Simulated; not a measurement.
Candidates compared on computed values. A transparent p-type channel needs a gap beyond the visible (about 3.1 eV) and light holes.

The yardstick is Si. One scattering time of 5 fs is assumed for all rows and both carriers.

Computed with a plane-wave PAW program. gap: HSE06, on its own or a semilocal cell; hole mass, electron mass: r²SCAN, conductivity mass at 300 K from full bands, harmonic mean over directions. Cells of the HSE06 gaps: its own cell for ZnSnP2, Si; the r²SCAN cell for Na2Te (anti-fluorite), CsGeI3 (R3m, hR5). Band-transport values of all rows: cell and atoms relaxed with PBEsol. For CsGeI3 that cell has the symmetry Cm, though it is nearly R3m, and is clearly smaller than the R3m cell of the gap, so its masses and gap belong to somewhat different structures.

Runs started from generated or typed cells of the structure named: Si (for some of its values). Not checked to be the ambient phase: Na2Te (anti-fluorite); CsGeI3 (R3m, hR5). Spin–orbit coupling is left out unless named; in separate runs it moves the gap by Na2Te (anti-fluorite) −0.23 eV (r²SCAN), CsGeI3 (R3m, hR5) −0.10 eV (r²SCAN); it moves the gap of ZnSnP2 by under 0.05 eV.

The figures follow from the printed values by these rules: μ = eτ/m = 1.759 cm²/Vs × τ(fs)/m; width ratio for equal drive = m_h/m_e; edge wavelength = 1239.8 nm/E_g.

```csv
crystal,E_g (eV),hole mass (mₑ),electron mass (mₑ),hole mobility (cm²/Vs),p/n width ratio,edge wavelength (nm)
ZnSnP2 (chalcopyrite),1.68,0.40,0.12,___,___,___
Na2Te (anti-fluorite),2.88,1.8,0.25,___,___,___
"CsGeI3 (R3m, hR5)",1.32,0.099,0.26,___,___,___
"Si (diamond type), reference",1.14,0.31,0.28,28,1.1,1090
```

### Question
Fill in the missing entries.

### Answer

- ZnSnP2: μ_h = 1.759 × 5/0.40 = 22 cm²/Vs; p/n width ratio: 0.40/0.12 = 3.3; edge wavelength: 1239.8/1.68 = 738 nm.
- Na2Te (anti-fluorite): μ_h = 1.759 × 5/1.8 = 4.9 cm²/Vs; p/n width ratio: 1.8/0.25 = 7.2; edge wavelength: 1239.8/2.88 = 430 nm.
- CsGeI3 (R3m, hR5): μ_h = 1.759 × 5/0.099 = 89 cm²/Vs; p/n width ratio: 0.099/0.26 = 0.38; edge wavelength: 1239.8/1.32 = 939 nm.

Ranking by hole mobility, highest first: CsGeI3 (R3m, hR5) (89 ± 11), Si (28 ± 3.4), ZnSnP2 (22 ± 2.6), Na2Te (anti-fluorite) (4.9 ± 0.59). The ± follows from allowances picked for this note (hole mass 12 %), carried to first order and added in quadrature; ≈ joins neighbours closer than their two ± added in quadrature. 1 of the 3 others clearly beat the reference on this figure.

Gap over 3.1 eV, as transparency asks: no row. The ranking by mobility alone ignores this.

Where spin–orbit coupling would split a band off the valence top, as in tetrahedral arsenides, selenides and heavier, hole masses without it average over that band too. Whether a crystal can be doped p-type depends on acceptor levels, compensating defects and self-trapped holes, none of which is computed. An indirect or forbidden edge absorbs weakly, so films can look clearer than the edge wavelength says. HSE06 gaps come from coarse meshes and special points. Where several phases of a formula are at hand, those over 0.1 eV/atom above the lowest were not drawn (by r²SCAN where it compared them, else by the largest value; a layered or molecular lowest phase counts only with a dispersion term); other phases could lie lower still. Crystals of Pb, Bi, Tl or Hg, those whose gap spin–orbit coupling moves by over 0.3 eV, and those of Te, I or Sb with no such test at hand were not drawn. Rows were sampled with a lean to familiar crystals, related or not, whatever their agreement with measurement; tables with many equal figures were not kept. Limits of the draw: gap over 0.5 eV, mass under 8 mₑ; for masses, a gap over 0.5 eV at their level and directions within a factor of 2; no unfamiliar magnets, and cubic perovskites only if shown or known to be stable. As a rule kept out of such tables: 4f compounds, open-shell compounds run without a Hubbard term, cells found unstable in the tests at hand, cells close to a higher symmetry, and runs set to a pressure or over 12 % in volume from the crystal's fullest run.
